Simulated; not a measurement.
## Computed frozen-phonon scan: LaF3 (space group P6_3/mmc)

LaF3 (space group P6_3/mmc)

```xyz
8
Lattice="4.0765 0.0000 0.0000 -2.0383 3.5304 0.0000 0.0000 0.0000 7.2069" Properties=species:S:1:pos:R:3 pbc="T T T"
La     2.0383     1.1768     1.8017
La     0.0000     2.3536     5.4052
F      0.0000     2.3536     3.0197
F      2.0383     1.1768     4.1872
F      2.0383     1.1768     6.6232
F      0.0000     2.3536     0.5838
F      0.0000     0.0000     5.4052
F      0.0000     0.0000     1.8017
```

A phonon eigenvector at Γ is frozen into this cell: atom i moves by Q times the vector below, so Q is the largest atomic displacement, in Å. The cell is held. It is one choice among 2 degenerate patterns.

```csv
atom,x,y,z
F3,0.000,-1.000,0.000
F4,0.000,1.000,0.000
F5,0.000,-1.000,0.000
F6,0.000,1.000,0.000
```

Atoms not listed stay in place.

Computed with LDA (plane waves to 420 eV, PAW, scalar-relativistic). k mesh 9×9×5 (Γ-centred), Fermi-Dirac smearing 0.05 eV. E stands for the smeared free energy. Compression counts positive. LaF3 is run without spin polarisation. LaF3 was relaxed with its symmetry unable to fall. This is one of several known forms of LaF3; the measured ambient cells at hand have space group No. 165. ΔE is measured from the undisplaced structure.

| Q (Å) | ΔE (meV/cell) | P (GPa) | −dE/dQ from forces (eV/Å) |
|---|---|---|---|
| -0.180 | 321 | 1.28 | 3.721 |
| -0.150 | 220 | 0.88 | 3.020 |
| -0.120 | 139 | 0.55 | 2.364 |
| -0.090 | 78 | 0.31 | 1.744 |
| -0.060 | 34 | 0.14 | 1.149 |
| -0.030 | 9 | 0.03 | 0.571 |
| 0.000 | 0 | 0.00 | 0.000 |
| 0.030 | 9 | 0.03 | -0.571 |
| 0.060 | 34 | 0.14 | -1.149 |
| 0.090 | 78 | 0.31 | -1.744 |
| 0.120 | 139 | 0.55 | -2.364 |
| 0.150 | 220 | 0.88 | -3.020 |
| 0.180 | 321 | 1.28 | -3.721 |

Summary:

| Item | Result |
|---|---|
| Energy at Q = 0.180 Å | 321 meV/cell |
| Space group of the distorted cell | C2/m (No. 12), lowered from P6_3/mmc |
| Symmetry of the curve | even: the same for both signs |
| Shape of the curve | a single well with its minimum at or next to zero displacement |
| Harmonic wavenumber from the curvature (finite differences) | 261 cm⁻¹ |
| Wavenumber by perturbation theory (DFPT, on another k mesh) | 261 cm⁻¹ |

The 13 points together took very roughly 6 core-minutes.

(A displaced cell: forces are minus the slopes of the energy, force constants its curvatures, and phonons follow from these.)
